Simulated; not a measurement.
Ti2Pd:
```cif
data_Pd2Ti4
_chemical_formula_sum 'Pd2 Ti4'
_space_group_name_H-M_alt 'I4/mmm'
_space_group_IT_number 139
_space_group_name_Hall '-I 4 2'
_cell_length_a 3.12199
_cell_length_b 3.12199
_cell_length_c 9.97223
_cell_angle_alpha 90.000
_cell_angle_beta 90.000
_cell_angle_gamma 90.000
loop_
_atom_site_label
_atom_site_type_symbol
_atom_site_symmetry_multiplicity
_atom_site_Wyckoff_symbol
_atom_site_fract_x
_atom_site_fract_y
_atom_site_fract_z
_atom_site_occupancy
Pd1 Pd 2 a 0.00000 0.00000 0.00000 1
Ti1 Ti 4 e 0.00000 0.00000 0.33559 1
```
(The calculation used a cell of 3 atoms; values per cell refer to that cell.)

Relaxed at zero pressure with the unnamed program at the PBE level (PAW).

Q: The volume is raised by 6 % and shape and atoms relax at that volume. What pressure results, and how do the axes share the change?

A: -7.2 GPa; a 1.7 %, b 1.7 %, c 2.5 %; the energy rises by 23 meV/atom.

Q: Give the new structure.

A: 
Space group I4/mmm (No. 139); a = b = 3.174 Å, c = 10.225 Å, α = β = γ = 90.00°

```csv
atom,site,symmetry,x,y,z
Pd,2a,4/mmm,0.0000,0.0000,0.0000
Ti,4e,4mm,0.0000,0.0000,0.3360
```

The phase is kept; no other phase was compared at this pressure.

The workflow started from an entry of the Crystallography Open Database (COD). Its standing as an ambient phase is unchecked. The cell was relaxed with PBE under the symmetry of its start; its stability against distortions is not shown here. The run is not spin-polarised. Axis ratios of metals converge slowly with the k-mesh, so a and c are less sure than the volume.

Potentials: the later of the program's two PAW sets.
